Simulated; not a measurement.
NbNOF:
```
NbNOF
1.0
    3.86892     0.00000     0.00000
    0.00000     4.02162     0.00000
    0.00000     0.00000     4.10648
Nb N O F
1 1 1 1
Direct
  0.00000   0.00000   0.00000
  0.00000   0.50000   0.00000
  0.50000   0.00000   0.00000
  0.00000   0.00000   0.50000
```
The run is spin-polarised; directions of the spins, atom by atom: ↑ ↓ ↓ 0 (about 1 μB on N, only about 0.2 μB each on Nb and O).

Relaxed with r²SCAN.

**Question.** Tabulate the valence density and the electron localisation function along the shortest Nb–O contact (1.93 Å), r²SCAN (plane waves, PAW).

**Answer.** 

```tsv
distance from Nb (Å)	density (e/Å³)	ELF
0.19	4.82	0.24
0.29	5.14	0.46
0.39	5.07	0.65
0.48	4.52	0.74
0.58	3.63	0.76
0.68	2.65	0.68
0.77	1.82	0.51
0.87	1.26	0.32
0.97	1.00	0.23
1.06	0.99	0.33
1.16	1.21	0.56
1.26	1.64	0.74
1.35	2.39	0.82
1.45	3.49	0.81
1.55	4.88	0.74
1.64	6.34	0.62
1.74	7.59	0.45
```

The density is the valence pseudo-density with augmentation charge, so density and ELF within about 1 Å of a nucleus are not all-electron values.

Space group Pmmm. The start of the workflow was typed in or built on a structure type; neither database checked (COD, Materials Project) lists it. Whether it is the stable phase at ambient conditions was not checked. The r²SCAN relaxation kept the symmetry of its start, as lowered by the spin order; its stability against distortions is not shown here. Spin order of the final state: ferrimagnetic, chosen from 3 collinear starts compared on coarse meshes (ties went to the first, and starts can fall back to one state), not a proven ground state. Other orbital occupations within this spin state were not tried. No Hubbard U is applied.

Potentials: the earlier of the program's two PAW sets. The files were generated under PBE; for other functionals the program regenerates the frozen cores, and for LDA and PBEsol the local potential too.
